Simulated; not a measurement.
VSi₂ (space group P6_422)

```
CELL_PARAMETERS angstrom
      4.56609     0.00000     0.00000
     -2.28304     3.95435     0.00000
      0.00000     0.00000     6.36618
ATOMIC_POSITIONS crystal
  V  0.00000 0.50000 0.33333
  V  0.50000 0.00000 0.00000
  V  0.50000 0.50000 0.66667
  Si 0.83716 0.67432 0.00000
  Si 0.16284 0.83716 0.66667
  Si 0.32568 0.16284 0.33333
  Si 0.16284 0.32568 0.00000
  Si 0.83716 0.16284 0.66667
  Si 0.67432 0.83716 0.33333
```

The slice is a (-1 1 0 2) plane (indices of the conventional cell) through the point (0.674, 0.837, 0.333) (fractional), spanned by u = [110] and v = [1 -1 1] in vectors of this cell: u (4.57 Å) and v (10.15 Å, at 90° to u). It covers one period; positions are fractions (u, v).

The numbers are results of PBE (plane waves to 420 eV, PAW, scalar-relativistic), not measurements. k mesh 12×12×8. These are valence fields of a PAW run, semicore shells included where kept as valence: close to a nucleus they are smooth pseudo fields. VSi2 is run without spin polarisation. VSi2 was relaxed with its symmetry unable to fall.

### Question
Predict the map of the valence electron density on the slice.

### Answer
```tsv
v \ u	0.00	0.14	0.29	0.43	0.57	0.71	0.86
0.94	-0.4	-0.4	-0.6	-0.3	-0.4	-0.6	-0.4
0.84	-0.5	-0.6	-0.7	-0.4	-0.5	-0.7	-0.6
0.75	0.0	-0.5	-0.6	-0.4	-0.4	-0.6	-0.4
0.66	-0.5	-0.6	-0.4	-0.8	-0.8	-0.4	-0.5
0.56	-0.4	-0.4	-0.5	-0.5	-0.5	-0.6	-0.5
0.47	-0.5	-0.6	-0.6	-0.7	-0.5	-0.4	-0.4
0.38	-0.6	-0.5	-0.5	-0.5	-0.4	-0.6	-0.5
0.28	-0.5	-0.4	-0.6	-0.5	-0.6	-0.5	-0.5
0.19	-0.6	-0.5	-0.4	-0.4	-0.5	-0.6	-0.7
0.09	-0.4	-0.6	-0.6	-0.4	-0.4	-0.5	-0.5
0.00	-1.3	-0.4	-0.5	-0.5	-0.5	-0.6	-0.4
```

Values: log₁₀ of the valence density in e/Å³. The scale is logarithmic, as a density can span decades between atoms and voids.
